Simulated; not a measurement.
# CaRuO: competing structures

Level of theory: DFT PBE, scalar-relativistic, plane waves, PAW. All cells share a 420 eV cutoff and Γ-centred k meshes spaced at most about 0.3 Å⁻¹ (about 0.25 or finer for metals, 2π included). Spin is collinear in cells that carry moments; the others ran without spin or lost their moments.

Formation energies are uncorrected and refer to the elements' standard structures at the same level (O₂ as a molecule).

All energies are static (0 K, no zero-point motion). Only the structures computed here compete, so a lower one can exist. The k mesh leaves some 4 meV/atom of noise in the energy of each metallic cell. Kohn–Sham gaps at this level usually fall short of measured ones. A magnetic state wasn't ruled out in cells without spin, among them P4/nmm. The magnetic state reached may not be the lowest.

Invented guesses were relaxed alike, and ends that match in structure, energy and magnetic state were merged. ΔE counts from the first row. Coordination counts O atoms around Ca and Ru (those within 1.25 times the shortest such distance or 1.15 times the sum of covalent radii, 1.27 where that leaves under three; a plus sign parts nearer from farther groups; the shortest distance is added where it exceeds 1.18 times the sum of covalent radii). The ends were matched against large subsets of the Crystallography Open Database and the Materials Project, so a missing match doesn't prove that a structure is unreported.

```
#                         reached from  type and space group  atoms  Å³/atom             coordination  ΔE (meV/atom)  gap on mesh (eV)           moments  in databases
1  a cell proposed by chemical analogy         Pnma (No. 62)     12     19.4               Ca 3, Ru 1              0              0.16              none      no match
2  a cell proposed by chemical analogy      P4/nmm (No. 129)      6     17.1    Ca 5, Ru 4 from 3.8 Å             35              0.00              none      no match
3  a cell proposed by chemical analogy        R-3m (No. 166)      6     19.7  Ca 3+1, Ru 4 from 3.8 Å            104              0.00  parallel, 0.6 μB      no match
4   KCN type (Cm), changed on relaxing      P4/mmm (No. 123)      3     15.3               Ca 4, Ru 2            105              0.00              none      no match
5                          random cell      P4/mmm (No. 123)      3     20.9    Ca 8 from 3.4 Å, Ru 2            675              0.00              none      no match
6                  CaGaSi type (P-6m2)       P-6m2 (No. 187)      3     16.1    Ca 6 from 3.0 Å, Ru 3            842              0.00  parallel, 0.6 μB      no match
7                   TiOF type (P4/mmm)      P4/mmm (No. 123)      3     17.1    Ca 8 from 3.5 Å, Ru 4           1450              0.00              none      no match
```

The lowest: Space group Pnma (No. 62), orthorhombic, a = 8.497 Å, b = 3.756 Å, c = 7.295 Å. Ca has 3 O at 2.28–2.30 Å, 5 Ru at 3.26–3.44 Å, 2 Ca at 3.52 Å, 2 Ca at 3.76 Å and 2 Ru at 3.78–3.86 Å; around Ru lie 1 O at 1.92 Å, 2 Ru at 2.31 Å and 5 Ca at 3.26–3.44 Å; O is surrounded by 1 Ru at 1.92 Å and 3 Ca at 2.28–2.30 Å. Its energy over the elements is −1.170 eV/atom. Whether it is stable depends on the other phases of the system, which aren't compared here. An observed structure of this formula, if there is one, may be missing.

Space group Pnma (No. 62). a = 8.497 Å, b = 3.756 Å, c = 7.295 Å, α = 90.00°, β = 90.00°, γ = 90.00°
| atom | site | symmetry | x | y | z |
| --- | --- | --- | --- | --- | --- |
| Ca | 4c | .m. | 0.3397 | 0.7500 | 0.5818 |
| Ru | 4c | .m. | 0.0254 | 0.2500 | 0.5874 |
| O | 4c | .m. | 0.9831 | 0.2500 | 0.8464 |

The second: Space group P4/nmm (No. 129), tetragonal, a = 3.362 Å, c = 9.092 Å. Ca is surrounded by 5 O at 2.35–2.38 Å, 8 Ca at 3.36–3.44 Å and 4 Ru at 3.71 Å; Ru has 4 Ru at 2.38 Å; O has 5 Ca at 2.35–2.38 Å. Counting O atoms around Ca and Ru, the first has Ca 3, Ru 1 and the second has Ca 5, Ru 4 from 3.8 Å. Cells relaxed within their symmetry can be saddle points.

```yaml
crystal:
  lattice:
    - [3.36151, 0.00000, 0.00000]
    - [0.00000, 3.36151, 0.00000]
    - [0.00000, 0.00000, 9.09177]
  atoms:
    - { symbol: Ca, position: [0.00000, 0.50000, 0.36334] }
    - { symbol: Ca, position: [0.50000, 0.00000, 0.63665] }
    - { symbol: Ru, position: [0.50000, 0.50000, 0.00000] }
    - { symbol: Ru, position: [0.00000, 0.00000, 0.00000] }
    - { symbol: O, position: [0.00000, 0.50000, 0.62210] }
    - { symbol: O, position: [0.50000, 0.00000, 0.37790] }
```

Some candidate types were left out of the draw beforehand, so a known form may be missing.
